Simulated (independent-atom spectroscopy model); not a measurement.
Calculated thin-foil intensities (RBEB ionisation, xraylib yields and rates) for an ideal detector. Only a fixed set of main lines is modelled (Kα, Kβ; from Sc Lℓ, Lη, Lα, Lβ1-4,6,15, Lγ1-3; from Gd Mα and Mβ, which are rough), and Siegbahn partners within 80 eV are merged at their weighted mean. Lines under 0.5 % are left out. Conditions: 200 keV beam, spectrum up to 10 keV.

Problem. Which composition gives this spectrum?

| energy (keV) | relative intensity |
| --- | --- |
| 0.884 | 5.2 |
| 0.907 | 1.8 |
| 1.012 | 92.2 |
| 1.035 | 35.9 |
| 1.107 | 4.8 |
| 3.188 | 3.8 |
| 3.437 | 1.2 |
| 3.604 | 100.0 |
| 3.690 | 47.3 |
| 3.844 | 43.7 |
| 3.915 | 16.8 |
| 3.980 | 0.78 |
| 4.013 | 5.9 |
| 4.101 | 12.6 |
| 4.349 | 5.6 |
| 4.600 | 3.4 |
| 8.631 | 86.4 |
| 9.572 | 11.8 |

In this model the signal per atom, relative to the largest, is 0.922 for the peak at 1.012, 1.00 for the peak at 3.604, 0.947 for the peak at 3.690.

A. CaZn₂Sb₂
B. Ca₂Zn₃Sb₂
C. Ca₂ZnSb
D. Ca₃Zn₂Sb₃

Solution. A. Assignments: 0.884 Zn Lℓ, 0.907 Zn Lη, 1.012 Zn Lα1,2, 1.035 Zn Lβ1, 1.107 Zn Lβ3,4, 3.188 Sb Lℓ, 3.437 Sb Lη, 3.604 Sb Lα1,2, 3.690 Ca Kα1,2, 3.844 Sb Lβ1, 3.915 Sb Lβ3,4, 3.980 Sb Lβ6, 4.013 Ca Kβ1,3, 4.101 Sb Lβ2,15, 4.349 Sb Lγ1, 4.600 Sb Lγ2,3, 8.631 Zn Kα1,2, 9.572 Zn Kβ1,3. Intensity over signal per atom gives Zn 92.2/0.922 ≈ 100, Sb 100.0/1.00 ≈ 100, Ca 47.3/0.947 ≈ 50, in the ratio 2 : 2 : 1.
